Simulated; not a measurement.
TiS$_{2}$:
```
CELL_PARAMETERS angstrom
      3.35072     0.00000     0.00000
     -1.67536     2.90181     0.00000
      0.00000     0.00000     5.63748
ATOMIC_POSITIONS crystal
  Ti 0.00000 0.00000 0.00000
  S  0.66667 0.33333 0.25272
  S  0.33333 0.66667 0.74728
```

Relaxed with PBEsol. Special points in fractions of this cell's reciprocal vectors: Γ (0.000, 0.000, 0.000); M (0.500, 0.000, 0.000); K (0.333, 0.333, 0.000); A (0.000, 0.000, 0.500); L (0.500, 0.000, 0.500); H (0.333, 0.333, 0.500).

**Question.** List the band energies nearest the Fermi level at these points for the unnamed program at the PBEsol level (PAW).

**Answer.** In eV from the Fermi level; about four levels below and three above (degenerate sets whole), none deeper than 8.9 eV; points with the same levels are listed once.

```
k                          below                above
-  -----------------------------  -------------------
Γ              -5.64 -2.76 -2.76       0.03 0.22 0.22
M        -3.04 -2.79 -2.65 -1.54       0.19 1.70 2.14
K  -4.29 -4.29 -2.73 -2.73 -2.41       1.30 1.95 1.95
A        -3.94 -2.71 -2.71 -2.66  0.02 0.02 0.52 0.52
L        -2.85 -1.24 -1.16 -0.15       1.69 2.11 3.53
H        -3.93 -3.20 -2.25 -2.25       1.32 1.54 1.54
```

Space group P-3m1 (CdI2 type). The PBEsol relaxation kept the symmetry of its start. The workflow began spin-polarised and lost its moments. A crystal of weakly bound layers computed without a dispersion correction: the cell and the soft elastic constants depend strongly on that.

Potentials: the earlier of the program's two PAW sets. The files were generated under PBE; for other functionals the program regenerates the frozen cores, and for LDA and PBEsol the local potential too.
